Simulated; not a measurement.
ZnS:
```
ZnS
1.0
    3.56492     0.00000     0.00000
   -1.78246     3.08731     0.00000
    0.00000     0.00000     5.81647
Zn S
2 2
Direct
  0.00000   0.00000   0.00000
  0.00000   0.00000   0.50000
  0.33333   0.66667   0.25000
  0.66667   0.33333   0.75000
```

Tensor components refer to the Cartesian frame of this cell.

Q: Give the high-frequency dielectric tensor and the Born effective charge tensors of the independent atoms from DFPT, DFT-PBEsol with PAW potentials.

A: 
ε∞:
```
10.6  0.00  0.00
0.00  10.6  0.00
0.00  0.00  11.6
```
Z* of atom 1 (Zn), rows: field, columns: displacement, in e:
```
2.91  0.00  0.00
0.00  2.91  0.00
0.00  0.00  3.12
```
Z* of atom 3 (S), rows: field, columns: displacement, in e:
```
-2.91   0.00   0.00
 0.00  -2.91   0.00
 0.00   0.00  -3.12
```

Space group P6_3/mmc (NiAs type). The start of the workflow was typed in or built on a structure type; neither database checked (COD, Materials Project) lists it. It is not the phase usual at ambient conditions (space group No. 186, 216). The PBEsol relaxation kept the symmetry of its start; phonons show weakly imaginary modes.

Potentials: the earlier of the program's two PAW sets. The files were generated under PBE; for other functionals the program regenerates the frozen cores, and for LDA and PBEsol the local potential too.
